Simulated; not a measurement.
Mg:
```yaml
crystal:
  lattice:
    - [1.59388, 0.92023, 7.71004]
    - [-1.59388, 0.92023, 7.71004]
    - [0.00000, -1.84045, 7.71004]
  atoms:
    - { symbol: Mg, position: [0.00000, 0.00000, 0.00000] }
    - { symbol: Mg, position: [0.22202, 0.22202, 0.22202] }
    - { symbol: Mg, position: [0.77798, 0.77798, 0.77798] }
```

Relaxed with r²SCAN. Special points in fractions of this cell's reciprocal vectors: Γ (0.000, 0.000, 0.000); T (0.500, 0.500, 0.500); H2 (0.824, 0.176, 0.500); H0 (0.500, -0.176, 0.176); L (0.500, 0.000, 0.000); S0 (0.338, -0.338, 0.000); S2 (0.662, 0.000, 0.338); F (0.500, 0.000, 0.500).

Problem. List the band energies nearest the Fermi level at these points for DFT-r²SCAN with PAW potentials.

Solution. In eV from the Fermi level; about four levels below and three above (degenerate sets whole), none deeper than 8.9 eV; points with the same levels are listed once.

```csv
k,below,above
Γ,-7.44 -4.77 -4.76,2.95 2.96 11.92 11.92
T,-6.77 -6.75 -1.87 -1.10,8.38 8.40 11.75 11.75
H2,-0.60 -0.46 -0.35 -0.35,0.93 2.00 2.95
L,-2.32 -2.15 -0.93 -0.02,1.07 1.40 6.07
S0,-0.64 -0.44 -0.42 -0.02,0.65 2.22 2.51
F,-2.11 -1.96 -1.49 -0.73,2.04 2.46 4.70
```

Space group R-3m (9R (Sm type)). The workflow started from a Materials Project entry (that database holds measured and hypothetical structures alike); the Crystallography Open Database copy checked does not list it. It is not the phase usual at ambient conditions (space group No. 194). The cell was relaxed with r²SCAN under the symmetry of its start; its stability against distortions is not shown here.

Potentials: the later of the program's two PAW sets.
